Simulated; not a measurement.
Input:

Input:
```yaml
crystal:
  lattice:
    - [2.2912305682, 1.3228425853, 4.055202629]
    - [-2.2912305682, 1.3228425853, 4.055202629]
    - [0.0, -2.6456851706, 4.055202629]
  atoms:
    - { symbol: Bi, position: [0.2336399229, 0.2336399229, 0.2336399229] }
    - { symbol: Bi, position: [0.7663600771, 0.7663600771, 0.7663600771] }
kpoints:
  mp_grid: { grid: [11, 11, 11] }
  band_path:
    path:
      - [[0.0, 0.0, 0.0], [0.5, 0.5, 0.5], [0.7623919004, 0.2376080996, 0.5]]  # Γ-T-H_2
      - [[0.5, -0.2376080996, 0.2376080996], [0.5, 0.0, 0.0], [0.0, 0.0, 0.0], [0.3688040498, -0.3688040498, 0.0]]  # H_0-L-Γ-S_0
      - [[0.6311959502, 0.0, 0.3688040498], [0.5, 0.0, 0.5], [0.0, 0.0, 0.0]]  # S_2-F-Γ
    npoints: 16
basis: { xc_grid: 2 }
hamiltonian:
  xc: pbe
  pseudopotentials: { kind: paw }
scf:
  n_extra_bands: 8
  convergence: { dr2_threshold: 0.0000000001 }
  occupations: { method: gaussian, width: 0.1 }
checkpoint: { write: metal.run }
output:
  forces: true
  stress: true
  eigenvalues: true
  cutoff_correction: 700 eV
  dos:
    e_range: [-15.0, 12.0]
    de: 0.05
    nscf_kmesh: { grid: [17, 17, 17] }
    projected: { site_lists: { cell: [Bi] } }
```

Output (shortened):

```
Pseudopotential: Bi, paw, valence charge 15
Functional definition: PBE
Crystal: 2 atoms, lattice volume = 73.746 Å³
Basis set: ecut = 420 eV, 1465 PW (Γ), exchange–correlation on 72×72×72 points (8 copies of the dense FFT grid, shifted against one another)
Bands: 23, of which v1, the nominal top of the filled ones, is band 15 counted from 1 (14 counted from 0)
Symmetry: 12 space group operations
Space group: R-3m (ITA 166), of the structure as read, at distance tolerance 4.2e-5 Å
k-points: 146 of 1331
SCF iter   1: F=—  HF=-24793.105863 eV  |F-HF|=—  |Δ(HF+E_count)|=         —  Δρ=1.35e-3  dr2=1.28e-3  ethr=1.77e-3  ⟨swp⟩=7.6  Hψ=18166  notcnv=0  defer=86
preconditioner: auto → none
SCF iter   2: F=—  HF=-24793.104636 eV  |F-HF|=—  |Δ(HF+E_count)|=   1.23e-3  Δρ=6.68e-4  dr2=2.72e-4  ethr=4.27e-6  ⟨swp⟩=2.1  Hψ=6711  notcnv=0  defer=102
SCF iter   3: F=—  HF=-24793.104687 eV  |F-HF|=—  |Δ(HF+E_count)|=   5.10e-5  Δρ=3.08e-4  dr2=4.11e-5  ethr=9.08e-7  ⟨swp⟩=2.6  Hψ=5018  notcnv=0  defer=102
SCF iter   4: F=—  HF=-24793.104727 eV  |F-HF|=—  |Δ(HF+E_count)|=   4.01e-5  Δρ=1.38e-4  dr2=9.09e-6  ethr=1.37e-7  ⟨swp⟩=2.0  Hψ=3276  notcnv=0  defer=102
SCF iter   5: F=—  HF=-24793.104730 eV  |F-HF|=—  |Δ(HF+E_count)|=   2.75e-6  Δρ=3.55e-5  dr2=6.30e-7  ethr=3.03e-8  ⟨swp⟩=3.0  Hψ=5088  notcnv=0  defer=102
SCF iter   6: F=—  HF=-24793.104733 eV  |F-HF|=—  |Δ(HF+E_count)|=   2.64e-6  Δρ=6.07e-6  dr2=2.78e-8  ethr=2.10e-9  ⟨swp⟩=3.0  Hψ=5090  notcnv=0  defer=102
SCF iter   7: F=—  HF=-24793.104733 eV  |F-HF|=—  |Δ(HF+E_count)|=   4.22e-9  Δρ=1.13e-6  dr2=7.26e-10  ethr=9.28e-11  ⟨swp⟩=2.0  Hψ=5084  notcnv=0  defer=102
SCF iter   8: F=-24793.104733 eV  HF=-24793.104733 eV  |F-HF|=3.64e-12  |Δ(HF+E_count)|=  4.37e-10  Δρ=2.43e-8  dr2=2.14e-13  ethr=1.00e-12  ⟨swp⟩=10.4  Hψ=18244  notcnv=0
SCF 1 converged in 8 iterations: F = -24793.104733 eV  dr2 = 2.14e-13
NSCF: frozen V_eff on 115 k-points
NSCF: frozen V_eff on 489 k-points
SCF converged after 8 iterations
Free energy (F): -24793.104733 eV
Harris-Foulkes:  -24793.104733 eV  (|F-HF|=3.64e-12)
Internal energy: -24793.103726 eV  (E = F + TS)
E sigma→0 (E₀):  -24793.104229 eV
Entropy (-TS):   -0.001007 eV (-0.503 meV/atom)
Estimated correction to a cutoff of 700 eV: -0.003021 eV
Fermi energy:    9.044813 eV
--- Per-component energies (eV) ---
  E_band       = -236.017582
  E_kinetic    = 603.903173
  E_local      = -3184.391990  (includes V_loc(G=0)·N_el)
  E_nonlocal   = 1118.883067
  E_hartree    = 1042.663749
  E_xc         = -301.771710
  E_vxc        = -287.465831  (∫ρ·V_xc dr)
  E_paw        = -21326.459548  (= ΣΔE_a)
  E_vpaw       = -572.272623  (= ΣTr[D̂ρ^β])
  E_aug_tail   = -0.000876  (compensation charges beyond the density's cutoff)
  E_ewald      = -2745.929590
  E_smearing   = -0.001007  (= −TS)
  E_closure    =  0.000000  (closes the sum)
  Σ components = -24793.104733   (vs F -24793.104733, Δ=0.00e0)
  [band-id]    e_kinetic+e_local+e_nonlocal+2·e_hartree+e_vxc+e_vpaw+e_augmentation_tail = -236.017583   (vs E_band -236.017582, Δ=-1.35e-6)
--- Forces (eV/Å), atoms counted from 1 ---
  atom   1  Bi     0.00000000     0.00000000     0.00012022
  atom   2  Bi     0.00000000     0.00000000    -0.00012022
  max |Σ_I F_I| component: 6.94e-18 eV/Å
--- Stress (GPa, compression-positive) ---
        0.001596       0.000000       0.000000
        0.000000       0.001596       0.000000
        0.000000       0.000000       0.000732
  P = ⅓ Tr σ = 0.0013 GPa (0.013 kbar)
--- Band table (eV; the first three rows and the last of 146) ---
  k-point 0: bands = ["-13.8165", "-13.8165", "-13.6833", "-13.6833", "-13.6696", "-13.5225", "-13.5134", "-13.5134", "-13.4031", "-13.4031", "-3.7503", "1.4285", "7.5646", "7.9543", "7.9543", "11.4582", "11.9007", "11.9007", "14.6602", "14.9014", "14.9014", …
  k-point 1: bands = ["-13.8114", "-13.8097", "-13.6811", "-13.6793", "-13.6661", "-13.5257", "-13.5167", "-13.5155", "-13.4106", "-13.4083", "-3.6766", "1.2714", "7.6078", "7.9258", "7.9428", "11.3480", "11.5323", "11.7276", "14.3651", "14.5563", "14.9725", …
  k-point 2: bands = ["-13.7972", "-13.7899", "-13.6755", "-13.6677", "-13.6556", "-13.5361", "-13.5265", "-13.5206", "-13.4319", "-13.4232", "-3.4580", "0.8374", "7.6681", "7.9182", "7.9271", "10.6719", "11.1376", "11.3001", "14.1364", "14.6800", "15.3164", …
  k-point 145: bands = ["-13.7435", "-13.7431", "-13.6561", "-13.6538", "-13.6379", "-13.5509", "-13.5369", "-13.5356", "-13.4846", "-13.4827", "-2.6070", "-0.7186", "7.1537", "8.2303", "8.6813", "9.5896", "10.1804", "11.1445", "15.6301", "16.9575", …
```

Cost: roughly 60 core-seconds on shared cores.

The PBE relaxation kept the symmetry of its start. Spin–orbit coupling is left out wherever it is not named.

Potentials: the later of the program's two PAW sets.

The program is a plane-wave DFT code.
